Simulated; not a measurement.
LiF (rock salt), relaxed and computed with several functionals (plane waves, PAW).

```
functional  a (Å)  gap (eV)  B₀ by P(V) fit (GPa)
----------  -----  --------  --------------------
HSE06       4.010     11.53                  73.5
PBE         4.068      8.84                  67.0
LDA         3.908      9.71                  86.9
```

All cells were relaxed under the symmetry of their starts (and spin orders); stability against distortions was not tested throughout.

Potentials: the earlier of the program's two PAW sets. The files were generated under PBE; for other functionals the program regenerates the frozen cores, and for LDA and PBEsol the local potential too.

The program is a plane-wave DFT code.
